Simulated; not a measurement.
AcTlO₂ (NaFeO2-type structure)

Method: PBEsol, scalar-relativistic; no spin polarisation; PAW, 600 eV, 8×8×8 k-mesh, Gaussian smearing of 0.05 eV. The datasets are the program's generated set soft_2.

```yaml
crystal:
  lattice:
    - [1.92811, 1.11319, 6.25429]
    - [-1.92811, 1.11319, 6.25429]
    - [0.00000, -2.22639, 6.25429]
  atoms:
    - { symbol: Tl, position: [0.50000, 0.50000, 0.50000] }
    - { symbol: Ac, position: [0.00000, 0.00000, 0.00000] }
    - { symbol: O, position: [0.27100, 0.27100, 0.27100] }
    - { symbol: O, position: [0.72900, 0.72900, 0.72900] }
```

The start was a prototype's sites filled with these elements, not a measured cell.

Q: Which orbitals make up the states within about 0.6 eV of each band edge?

A: Valence edge: O 2p 71 %, Tl 6s 16 %. Conduction edge: Tl 6p 53 %, O 2p 24 %, Ac 6d 11 %. Shares are among the projected shells; the gap is 1.92 eV.

Density of states (tetrahedra, averaged over 0.5 eV; states/eV per cell of 4 atoms; energy in eV from the Fermi level):

```json
{"E (eV)": "-6.60", "DOS": "0.82"}
{"E (eV)": "-6.10", "DOS": "1.07"}
{"E (eV)": "-5.60", "DOS": "1.55"}
{"E (eV)": "-5.10", "DOS": "0.47"}
{"E (eV)": "-4.60", "DOS": "0.00"}
{"E (eV)": "-4.10", "DOS": "0.15"}
{"E (eV)": "-3.60", "DOS": "3.13"}
{"E (eV)": "-3.10", "DOS": "5.67"}
{"E (eV)": "-2.60", "DOS": "3.75"}
{"E (eV)": "-2.10", "DOS": "5.67"}
{"E (eV)": "-1.60", "DOS": "3.25"}
{"E (eV)": "-1.10", "DOS": "2.38"}
{"E (eV)": "-0.60", "DOS": "0.00"}
{"E (eV)": "-0.10", "DOS": "0.00"}
{"E (eV)": "0.40", "DOS": "0.00"}
{"E (eV)": "0.90", "DOS": "0.03"}
{"E (eV)": "1.40", "DOS": "1.65"}
{"E (eV)": "1.90", "DOS": "1.23"}
{"E (eV)": "2.40", "DOS": "1.40"}
{"E (eV)": "2.90", "DOS": "2.91"}
{"E (eV)": "3.40", "DOS": "2.04"}
{"E (eV)": "3.90", "DOS": "1.20"}
```

The valence edge mixes anion p with metal states, so the bond is partly covalent and the gap isn't a plain transfer from O to Tl.

Semilocal functionals underestimate band gaps, commonly by a third or more. These numbers lack spin–orbit coupling.

Run time: a run of the PBEsol single point behind this (4 atoms in its input) took 20 s on 4 threads of Arm Neoverse V1, with a peak memory of 0.96 GiB. Command: `dft run input.yaml --threads 4 --pin off --max-ram 4096MiB --backend cpu --events-out ev --progress --plain --runs-dir out`. The host was shared, so the time is rough. The program was a development build.
